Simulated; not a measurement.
In DFT-r²SCAN+D4 with PAW potentials, Na in the dhcp (α-La type) structure (P6_3/mmc) relaxes to a = 3.769 Å, c = 12.235 Å. Na on 2a has 12 nearest neighbours from 3.75 Å (cuboctahedral); Na on 2c has 12 nearest neighbours from 3.75 Å (anticuboctahedral).

Electronic character: metallic (no gap).

The first step of the workflow began from a Materials Project structure, measured or hypothetical; the Crystallography Open Database files this formula in space group No. 194, but the cells were not matched. It is not the phase usual at ambient conditions (space group No. 229). Symmetry was held in the r²SCAN+D4 relaxation; its stability against distortions is not shown here. The pairwise dispersion correction was not fitted to metals. Axis ratios of metals converge slowly with the k-mesh, so a and c are less sure than the volume.

Potentials: the later of the program's two PAW sets.
